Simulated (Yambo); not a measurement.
Material: AlAs (wurtzite, space group P6_3mc, No. 186) under biaxial strain of -2 % along x and y, z relaxed; a = b = 3.9243 Å, c = 6.6409 Å, α = β = 90.00°, γ = 120.00° (4 atoms in the cell). The PBEsol cell relaxed from Materials Project entry mp-8881 was given a biaxial strain of -2 % along x and y, z relaxed, and the atoms were relaxed again.

With norm-conserving PBE (stringent potentials; Quantum ESPRESSO, 104 Ry, no spin-orbit coupling), the gap between the mesh's edge points (Γ → K) is 1.934 eV.

**Question.** What does a G0W0 run in Yambo give for it (3×3×2 Γ-centred k mesh, bands 9 to 403 and a 15 Ry block in the screening, 403 bands in G with the Bruneval-Gonze terminator, plasmon pole fitted at 27.2 eV)?

**Answer.** The correction is 0.581 eV, giving 2.515 eV, 1.3 times the PBE value. The mesh misses a band edge: along a dense path the PBE gap is 1.57 eV against 1.93 eV on the mesh. Convergence of the G0W0 settings was not tested. The k mesh is coarse. Spin-orbit splittings are left out.

This is not the ordinary phase of the substance; no match was found in the copy of COD used, and its stability was not checked.
